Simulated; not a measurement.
VN (rock salt) is sheared across one {100} plane: the third cell vector gains the shift, so faults repeat every 6.2 Å. The cut lies between planes 2.06 Å apart; the cell height is held.

```
CELL_PARAMETERS angstrom
      2.91110     0.00000     0.00000
      0.00000     2.91110     0.00000
      1.45555     1.45555     6.17538
ATOMIC_POSITIONS crystal
  N  0.00000 0.00000 0.83333
  N  0.33333 0.33333 0.16667
  N  0.66667 0.66667 0.50000
  V  0.50000 0.50000 0.83333
  V  0.83333 0.83333 0.16667
  V  0.16667 0.16667 0.50000
```

In-plane vectors a = (2.911, 0.000) Å, b = (0.000, 2.911) Å, area 8.47 Å². The shift is s times the vector a (length 2.911 Å), so s = 1 restores the start. The shift is rigid: no atom relaxes. γ = [E(shift) − E(0)] / area.

All values below come from PBE (plane waves to 420 eV, PAW, scalar-relativistic). k mesh 14×14×14 (Γ-centred), Fermi-Dirac smearing 0.05 eV. E is the zero-smearing estimate. With partly filled bands, the k mesh leaves noise in γ, roughly 0.02 J/m² as judged from a few cases. Faults lie only 6.2 Å apart, and holding the cell height and the atoms raises γ above its relaxed value. The PAW data are the program's earlier set. VN is run without spin polarisation. VN was relaxed with its symmetry unable to fall. γ is measured from zero shift. The last digit holds for this mesh only.

```csv
s,γ (J/m²)
0.000,0.00
0.083,0.09
0.167,0.37
0.250,0.93
0.333,1.72
0.417,2.38
0.500,withheld
0.583,2.38
0.667,1.72
0.750,0.93
0.833,0.37
0.917,0.09
```

Fit a Fourier form (three harmonics of 1 − cos and sin) to the given rows and predict γ at s = 0.500.

Least squares on the 11 given rows: γ = (1.332)·[1 − cos(2πs)] + (-0.193)·[1 − cos(4πs)], in J/m²; root-mean-square residual 0.010 J/m². At 0.500 the fit gives 2.66 J/m²; the calculation gives 2.63 J/m², so the interpolation is off by 0.03 (+1.1 %). 

(The slope of γ gives the shear force per area between the displaced halves; near zero shift its curvature is an elastic stiffness.)
